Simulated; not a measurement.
Si$_{3}$N$_{4}$:
```xyz
14
Lattice="7.6245 0.0000 0.0000 -3.8123 6.6030 0.0000 0.0000 0.0000 2.9104" Properties=species:S:1:pos:R:3 pbc="T T T"
Si    -1.3769     5.4546     2.1828
Si     5.1891     1.1485     0.7276
Si     2.2123     1.5349     0.7276
Si     1.6000     5.0682     2.1828
Si    -0.2231     2.6833     2.1828
Si     4.0353     3.9197     0.7276
N      0.0000     4.4020     2.1828
N      3.8123     2.2010     0.7276
N      4.8445     4.4240     2.1828
N     -1.0323     2.1790     0.7276
N     -1.4091     6.4075     0.7276
N      5.2213     0.1955     2.1828
N      1.3709     1.9835     2.1828
N      2.4413     4.6195     0.7276
```

Cartesian axes are those of the cell as given.

Give the high-frequency dielectric tensor and the Born effective charge tensors of the independent atoms from DFPT, plane-wave PAW PBEsol.


ε∞:
```
4.29  0.00  0.00
0.00  4.29  0.00
0.00  0.00  4.37
```
Z* of atom 1 (Si), rows: field, columns: displacement, in e:
```
3.38  0.23  0.00
0.20  3.34  0.00
0.00  0.00  3.41
```
Z* of atom 7 (N), rows: field, columns: displacement, in e:
```
-2.96  -0.05   0.00
 0.05  -2.96   0.00
 0.00   0.00  -1.73
```
Z* of atom 9 (N), rows: field, columns: displacement, in e:
```
-2.71  -0.72   0.00
-0.73  -2.03   0.00
 0.00   0.00  -2.83
```

Space group P6_3/m. The PBEsol relaxation kept the symmetry of its start.

Potentials: the earlier of the program's two PAW sets. The files were generated under PBE; for other functionals the program regenerates the frozen cores, and for LDA and PBEsol the local potential too.
